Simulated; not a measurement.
LiC (space group Immm)

```
CELL_PARAMETERS angstrom
     -1.80534     2.41115     2.67885
      1.80534    -2.41115     2.67885
      1.80534     2.41115    -2.67885
ATOMIC_POSITIONS crystal
  Li 0.73872 0.23872 0.50000
  Li 0.26128 0.76128 0.50000
  C  0.87046 0.00000 0.87046
  C  0.12954 0.00000 0.12954
```

The slice is a (0 -1 1) plane (indices of the conventional cell) through the point (0.130, 0.000, 0.130) (fractional), spanned by u = [011] and v = [211] in vectors of this cell: u (3.61 Å) and v (7.21 Å, at 90° to u). It covers one period; positions are fractions (u, v).

These are r2SCAN (plane waves to 500 eV, PAW, scalar-relativistic) values and carry that method's errors. k mesh 11×11×11. Inside the PAW spheres the values are not all-electron values, and peaks at nuclei hang on which shells count as valence. LiC was relaxed with its symmetry unable to fall.

Q: Predict the map of the electrostatic potential energy of an electron, from the cell's mean on the slice.

A: 
```
|xxxx    ++%%%%%%%%%%%%%%++    xx|
|xx    ..**%%####**####%%**..    |
|    ..++####**++==++**####++..  |
|::--++####**==      ==**####++--|
|****####**==          ==**####**|
|%%%%%%%%**--    xx    --**%%%%%%|
|@@@@@@%%**--    xx    --**%%@@@@|
|@@@@@@%%**==          ==**%%@@@@|
|@@@@@@%%##**==..  ..==**##%%@@@@|
|@@@@@@@@%%##**++++++**##%%@@@@@@|
|@@@@@@@@@@%%%%######%%%%@@@@@@@@|
|@@@@@@@@@@%%##++==++##%%@@@@@@@@|
|@@@@@@@@%%**::      ::**%%@@@@@@|
|@@@@@@@@##::    xx    ::##@@@@@@|
|@@@@@@%%++    xxxxxx    ++%%@@@@|
|%%@@@@%%==  xxxxxxxxxx  ==%%@@@@|
|%%%%%%%%++    xxxxxx    ++%%%%%%|
|**####%%**..    xx    ..**%%####|
|==++**####++..      ..++####**++|
|    ==**####++--::--++####**==  |
|      ==**####******####**==    |
|xx    --**%%%%%%%%%%%%%%**--    |
|xx    --**%%@@@@@@@@@@%%**--    |
|      ==**%%@@@@@@@@@@%%**==    |
|  ..==**##%%@@@@@@@@@@%%##**==..|
|++++**##%%@@@@@@@@@@@@@@%%##**++|
|####%%%%@@@@@@@@@@@@@@@@@@%%%%##|
|==++##%%@@@@@@@@@@@@@@@@@@%%##++|
|    ::**%%@@@@@@@@@@@@@@%%**::  |
|xx    ::##@@@@@@@@@@@@@@##::    |
|xxxx    ++%%@@@@@@@@@@%%++    xx|
|xxxxxx  ==%%@@@@%%@@@@%%==  xxxx|
```
Scale: ten equal steps from -3.00 (start of ' ') to 5.55 (end of '@'), in the order ' .:-=+*#%@'. Values: electrostatic potential energy of an electron, from the cell's mean, in eV. The map has 16 points along u (two characters each, u = 0 at the left) and 32 along v (v = 0 in the bottom row). Points within 0.5 Å of a nucleus are blanked (x), as the pseudised field means little there. Values under -3 eV are set to -3. The zero, the cell's mean, hangs on the PAW cores.
